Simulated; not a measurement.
**K3Hg: distorted cells**

These are results of DFT PBEsol, scalar-relativistic, plane waves, PAW, not measurements.

Plane waves to 420 eV, a k mesh through Γ of 8×8×8 on the computed 4-atom cell and Gaussian smearing (0.10 eV); no spin polarisation.

Reference cell:

```yaml
crystal:
  lattice:
    - [0.00000, 4.57719, 4.57719]
    - [4.57719, 0.00000, 4.57719]
    - [4.57719, 4.57719, 0.00000]
  atoms:
    - { symbol: K, position: [0.25000, 0.25000, 0.25000] }
    - { symbol: K, position: [0.75000, 0.75000, 0.75000] }
    - { symbol: K, position: [0.50000, 0.50000, 0.50000] }
    - { symbol: Hg, position: [0.00000, 0.00000, 0.00000] }
```

Each variant moves atoms of this cell by the vectors given, if any (Å), and then applies a symmetric strain (tensor components, Cartesian axes). The reference cell isn't relaxed at this level. Energies are per atom at zero smearing, counted from the lowest variant. Pressure is positive in compression.

1. strain (xx yy zz yz xz xy, %) -3.02 -3.02 -3.02 0.00 0.00 0.00
2. strain (xx yy zz yz xz xy, %) -2.06 1.08 0.81 1.40 0.99 0.51; moves: K1 (0.123, 0.190, 0.089); K2 (-0.158, -0.170, 0.147); K3 (0.096, -0.121, -0.276); Hg4 (-0.061, 0.101, 0.039)
3. strain (xx yy zz yz xz xy, %) 1.10 1.10 1.10 0.00 0.00 0.00
4. strain (xx yy zz yz xz xy, %) 0.32 0.32 0.32 0.00 0.00 0.00

(1) Order the variants by energy, lowest first.

(2) Order them by pressure, highest first.

Spin–orbit coupling is left out, which can shift energies with elements as heavy as these.

Answers

(1) 4 (0.0 meV/atom), 1 (1.7 meV/atom), 3 (1.8 meV/atom), 2 (25.8 meV/atom). Neighbours within 1 meV/atom are level.

(2) 1 (0.38 GPa), 2 (0.00 GPa), 4 (-0.20 GPa), 3 (-0.30 GPa).

Time and hardware: 4 timed runs behind this (PBEsol single point; inputs of 4 atoms) took 6.2 to 68 s of wall time each, on one thread (processor not recorded). Launch command: `dft run input.yaml --threads 1 --pin off --max-ram 1331MiB --backend cpu --events-out ev --progress --plain --runs-dir out`. The program was a development build.
